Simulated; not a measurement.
A starting guess for HfSi₂:

```
CELL_PARAMETERS angstrom
      0.00000     3.21188     3.21188
      3.21188     0.00000     3.21188
      3.21188     3.21188     0.00000
ATOMIC_POSITIONS crystal
  Hf 0.00000 0.00000 0.00000
  Si 0.25000 0.25000 0.25000
  Si 0.75000 0.75000 0.75000
```

Problem. What pressure does the unnamed program at the PBE level (PAW) find here?

Solution. -5.4 GPa.

Problem. Cell and atoms are relaxed under the start's symmetry. What changes?

Solution. The volume shrinks by 8.2 % and the energy changes by -32 meV/atom; space group Fm-3m. Structure at the end of this first relaxation, on a coarse k-mesh:
```
CELL_PARAMETERS angstrom
      0.00000     3.12103     3.12103
      3.12103     0.00000     3.12103
      3.12103     3.12103     0.00000
ATOMIC_POSITIONS crystal
  Hf 0.00000 0.00000 0.00000
  Si 0.25000 0.25000 0.25000
  Si 0.75000 0.75000 0.75000
```

The cell is a constructed one: a structure type filled with these elements; neither database checked (COD, Materials Project) lists it. COD files the formula under space group No. 63, so this cell is another polymorph or a model. Whether it is the stable phase at ambient conditions was not checked. The cell was relaxed with PBE under the symmetry of its start; whether a distortion lowers the energy is not shown. The run is not spin-polarised. Spin–orbit coupling is left out wherever it is not named.

Potentials: the later of the program's two PAW sets.
